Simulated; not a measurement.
Task: Monolayer Hf$_{2}$NO$_{2}$ (M2XT2 MXene (mixed sites)-type, P3m1 in the vacuum cell, 5 atoms) is relaxed with r²SCAN+D4 (plane waves, PAW). What in-plane lattice and thickness result?

Result: a = 3.177 Å; 4.78 Å between the outermost nuclei.

Electronic character: metallic. Work function: 5.46 from the upper, 4.52 eV from the lower vacuum level. Step of the vacuum level across the layer: 0.95 eV. Magnetic order: ferromagnetic. Net moment: 0.14 μB per atom. Bader charges: O -1.34 to -1.29, Hf +2.12 to +2.47, N -1.95 e.

The layer was typed in or built on a layer type; whether it exists free-standing was not checked. Symmetry was held in the r²SCAN+D4 relaxation; its stability against distortions is not shown here. Spin order of the final state: ferromagnetic, the only order run, not a proven ground state. Other orbital occupations within this spin state were not tried. No Hubbard U is applied. Spin–orbit coupling is left out wherever it is not named.

Potentials: the later of the program's two PAW sets.
